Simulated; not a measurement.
Consider the following.

Relaxed YN (rock salt):

```yaml
crystal:
  lattice:
    - [0.00000, 4.85616, 4.85616]
    - [2.42808, 2.42808, 4.85616]
    - [2.42808, 2.42808, 0.00000]
  atoms:
    - { symbol: Y, position: [0.00000, 0.00000, 0.00000] }
    - { symbol: Y, position: [0.50000, 0.00000, 0.00000] }
    - { symbol: N, position: [0.00000, 0.50000, 0.50000] }
    - { symbol: N, position: [0.50000, 0.50000, 0.50000] }
```

A phonon eigenvector at X = (0.5, 0.5, 0.0) is frozen into this cell: atom i moves by Q times the vector below, so Q is the largest atomic displacement, in Å. The cell is held. It is one choice among 2 degenerate patterns. (q is in reciprocal vectors of the primitive cell; the cell shown is doubled to hold the pattern.)

```
atom      x       y      z
----  -----  ------  -----
Y1    0.000   1.000  0.000
Y2    0.000  -1.000  0.000
N3    0.000   0.458  0.000
N4    0.000  -0.458  0.000
```

Method: PBEsol (plane waves to 420 eV, PAW, scalar-relativistic). k mesh 12×12×12 (Γ-centred), Fermi-Dirac smearing 0.05 eV. Energies are smeared free energies. The relaxation of YN began in P3_121 and ended in this group. YN is run without spin polarisation. YN was relaxed with its symmetry unable to fall. ΔE is measured from the undisplaced structure.

The scan covers Q from -0.100 to 0.100 Å in 13 points.

Q: Is this a single well or a double well?

A: A single well with its minimum at or next to zero displacement.

Q: Which space group does the distorted structure have?

A: Cmcm (No. 63), lowered from Fm-3m.

Q: What is the energy change at Q = 0.100 Å?

A: 110.7 meV/cell.

Q: What harmonic wavenumber does the curvature at Q = 0 give?

A: 165 cm⁻¹.

(For displaced atoms, the force is minus the slope of the energy, and its curvature is a force constant, which sets phonon frequencies.)
